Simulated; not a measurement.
A run. Input:

Input:
```yaml
crystal:
  lattice:
    - [6.1414662263, 0.0, 0.0]
    - [0.0, 6.1414662263, 0.0]
    - [0.0, 0.0, 6.1414662263]
  atoms:
    - { symbol: La, position: [0.0, 0.5, 0.5] }
    - { symbol: La, position: [0.5, 0.0, 0.5] }
    - { symbol: La, position: [0.5, 0.5, 0.0] }
    - { symbol: Ga, position: [0.5, 0.5, 0.5] }
    - { symbol: Br, position: [0.0, 0.0, 0.5] }
    - { symbol: Br, position: [0.5, 0.0, 0.0] }
    - { symbol: Br, position: [0.0, 0.5, 0.0] }
kpoints:
  mp_grid: { grid: [7, 7, 7] }
  band_path:
    path:
      - [[0.0, 0.0, 0.0], [0.0, 0.5, 0.0], [0.5, 0.5, 0.0], [0.0, 0.0, 0.0], [0.5, 0.5, 0.5], [0.0, 0.5, 0.0]]  # Γ-X-M-Γ-R-X
      - [[0.5, 0.5, 0.5], [0.5, 0.5, 0.0]]  # R-M
    npoints: 18
hamiltonian:
  xc: r2scan
  pseudopotentials: { kind: paw }
scf:
  n_extra_bands: 14
  convergence: { dr2_threshold: 0.0000000001 }
  occupations: { method: gaussian, width: 0.05 }
checkpoint: { write: metal.run }
output:
  forces: true
  stress: true
  eigenvalues: true
  cutoff_correction: 700 eV
  dos:
    e_range: [-15.0, 12.0]
    de: 0.05
    nscf_kmesh: { grid: [10, 10, 10] }
    projected: { site_lists: { cell: [Br, Ga, La] } }
```

Output (shortened):

```
La: projections on atomic orbitals take those of the free atom [Kr 4d10] 4f0 5s2 5p6 5d1 6s2, of charge +0.00 (hamiltonian.pseudopotentials.projection_atoms) …
Pseudopotential: La, paw, valence charge 11
Pseudopotential: Ga, paw, valence charge 13
Pseudopotential: Br, paw, valence charge 7
Functional definition: r2SCAN
Crystal: 7 atoms, lattice volume = 231.641 Å³
Basis set: ecut = 500 eV, 5887 PW (Γ), exchange–correlation on 180×180×180 points (64 copies of the dense FFT grid, shifted against one another)
Bands: 48, of which v1, the nominal top of the filled ones, is band 34 counted from 1 (33 counted from 0)
Symmetry: 48 space group operations
Space group: Pm-3m (ITA 221), of the structure as read, at distance tolerance 6.1e-5 Å
k-points: 20 of 343
SCF iter   1: F=—  HF=-30974.212888 eV  |F-HF|=—  |Δ(HF+E_count)|=         —  Δρ=7.63e-3  dr2=2.86e-1  dr2_τ=1.74e-2  ethr=1.77e-3  ⟨swp⟩=10.4  Hψ=5432  notcnv=0
preconditioner: auto → LDOS
SCF iter   2: F=—  HF=-30974.365500 eV  |F-HF|=—  |Δ(HF+E_count)|=   1.53e-1  Δρ=6.82e-3  dr2=2.35e-1  dr2_τ=4.56e-3  ethr=4.27e-4  ⟨swp⟩=6.8  Hψ=2465  notcnv=0  defer=155
SCF iter   3: F=—  HF=-30974.278907 eV  |F-HF|=—  |Δ(HF+E_count)|=   8.66e-2  Δρ=1.66e-3  dr2=4.66e-3  dr2_τ=5.64e-5  ethr=3.51e-4  ⟨swp⟩=5.5  Hψ=1777  notcnv=0  defer=156
SCF iter   4: F=—  HF=-30974.277036 eV  |F-HF|=—  |Δ(HF+E_count)|=   1.87e-3  Δρ=4.43e-4  dr2=5.76e-4  dr2_τ=6.32e-6  ethr=6.95e-6  ⟨swp⟩=2.0  Hψ=1602  notcnv=0  defer=158
SCF iter   5: F=—  HF=-30974.277236 eV  |F-HF|=—  |Δ(HF+E_count)|=   2.00e-4  Δρ=1.13e-4  dr2=5.99e-5  dr2_τ=8.82e-7  ethr=8.60e-7  ⟨swp⟩=2.5  Hψ=1394  notcnv=0  defer=158
SCF iter   6: F=—  HF=-30974.277222 eV  |F-HF|=—  |Δ(HF+E_count)|=   1.40e-5  Δρ=2.84e-5  dr2=3.50e-6  dr2_τ=2.55e-8  ethr=8.94e-8  ⟨swp⟩=2.5  Hψ=1317  notcnv=0  defer=158
SCF iter   7: F=—  HF=-30974.277169 eV  |F-HF|=—  |Δ(HF+E_count)|=   5.25e-5  Δρ=3.99e-6  dr2=4.18e-8  dr2_τ=4.40e-9  ethr=5.22e-9  ⟨swp⟩=2.3  Hψ=1423  notcnv=0  defer=158
SCF iter   8: F=—  HF=-30974.277169 eV  |F-HF|=—  |Δ(HF+E_count)|=   2.52e-8  Δρ=1.26e-6  dr2=6.28e-9  dr2_τ=4.49e-10  ethr=6.23e-11  ⟨swp⟩=2.1  Hψ=1441  notcnv=0  defer=158
SCF iter  10: F=-30974.277169 eV  HF=-30974.277169 eV  |F-HF|=1.46e-11  |Δ(HF+E_count)|=  2.00e-10  Δρ=6.50e-8  dr2=2.33e-11  dr2_τ=1.02e-12  ethr=1.00e-12  ⟨swp⟩=32.7  Hψ=7728  notcnv=0
SCF 1 converged in 10 iterations: F = -30974.277169 eV  dr2 = 2.33e-11
NSCF: frozen V_eff on 110 k-points
NSCF: frozen V_eff on 56 k-points
SCF converged after 10 iterations
Free energy (F): -30974.277169 eV
Harris-Foulkes:  -30974.277169 eV  (|F-HF|=1.46e-11)
Internal energy: -30974.275439 eV  (E = F + TS)
E sigma→0 (E₀):  -30974.276304 eV
Entropy (-TS):   -0.001730 eV (-0.247 meV/atom)
Estimated correction to a cutoff of 700 eV: -0.011618 eV
Fermi energy:    8.775151 eV
--- Per-component energies (eV) ---
  E_band       = -331.400702
  E_kinetic    = 1093.484405
  E_local      = -4504.915778  (includes V_loc(G=0)·N_el)
  E_nonlocal   = 914.335941
  E_hartree    = 1821.903474
  E_xc         = -1213.154995
  E_vxc        = -886.480240  (∫ρ·V_xc dr)
  E_paw        = -25122.298362  (= ΣΔE_a)
  E_vpaw       = -636.476039  (= ΣTr[D̂ρ^β])
  E_aug_tail   = -0.000038  (compensation charges beyond the density's cutoff)
  E_vtau       = 44.843977  (kinetic-family band-sum trace: ∫τ·v_τ [+ j·A + Jᵃ·Aᵃ] dr)
  E_ewald      = -3962.707971
  E_core_change = -0.922114  (= ΣΔE_core)
  E_smearing   = -0.001730  (= −TS)
  E_closure    = 0.000000  (closes the sum)
  Σ components = -30974.277169   (vs F -30974.277169, Δ=0.00e0)
  [band-id]    e_kinetic+e_local+e_nonlocal+2·e_hartree+e_vxc+e_vpaw+e_augmentation_tail+e_vtau = -331.400825   (vs E_band -331.400702, Δ=-1.23e-4)
--- Forces (eV/Å), atoms counted from 1 ---
  atom   1  La     0.00000000     0.00000000     0.00000000
  atom   2  La     0.00000000     0.00000000     0.00000000
  atom   3  La     0.00000000     0.00000000     0.00000000
  atom   4  Ga     0.00000000     0.00000000     0.00000000
  atom   5  Br     0.00000000     0.00000000     0.00000000
  atom   6  Br     0.00000000     0.00000000     0.00000000
  atom   7  Br     0.00000000     0.00000000     0.00000000
  max |Σ_I F_I| component: 0.0 eV/Å
--- Stress (GPa, compression-positive) ---
       -0.005400       0.000000       0.000000
        0.000000      -0.005400       0.000000
        0.000000       0.000000      -0.005400
  P = ⅓ Tr σ = -0.0054 GPa (-0.054 kbar)
--- Band table (eV; the first three rows and the last of 20) ---
  k-point 0: bands = ["-26.0945", "-26.0533", "-26.0533", "-9.6424", "-9.6424", "-9.6424", "-9.5505", "-9.5505", "-9.5505", "-9.5175", "-9.4249", "-9.4249", "-9.1105", "-9.1105", "-9.1105", "-5.8010", "-5.8010", "-5.7644", "-5.7644", "-5.7644", "2.0339", …
  k-point 1: bands = ["-26.0926", "-26.0551", "-26.0532", "-9.9231", "-9.8529", "-9.6364", "-9.6364", "-9.5529", "-9.5529", "-9.4587", "-9.2373", "-9.1146", "-9.1146", "-9.0865", "-9.0494", "-5.8010", "-5.7911", "-5.7643", "-5.7635", "-5.7635", "2.1050", …
  k-point 2: bands = ["-26.0875", "-26.0598", "-26.0530", "-10.1823", "-10.1183", "-9.6206", "-9.6206", "-9.5605", "-9.5605", "-9.4563", "-9.1982", "-9.1238", "-9.1238", "-8.7686", "-8.7378", "-5.8010", "-5.7691", "-5.7643", "-5.7615", "-5.7615", "2.1626", …
  k-point 19: bands = ["-26.0669", "-26.0649", "-26.0649", "-10.6412", "-10.6381", "-10.6381", "-9.4571", "-9.4061", "-9.4061", "-9.4042", "-9.0735", "-9.0735", "-8.1764", "-8.1733", "-8.1733", "-5.7556", "-5.7556", "-5.7556", "-5.7213", "-5.7213", "1.9239", …
```

Cost: about 2.2 core-minutes (a rough figure) on shared cores.

The first step of the workflow began from a Materials Project structure, measured or hypothetical; the Crystallography Open Database files this formula in space group No. 221, but the cells were not matched. Its standing as an ambient phase is unchecked. Symmetry was held in the r²SCAN relaxation; its stability against distortions is not shown here. With an odd number of electrons in the cell and no spin polarisation, the count alone makes it a metal. Spin–orbit coupling is left out wherever it is not named.

Potentials: the later of the program's two PAW sets.

The program is a plane-wave DFT code.
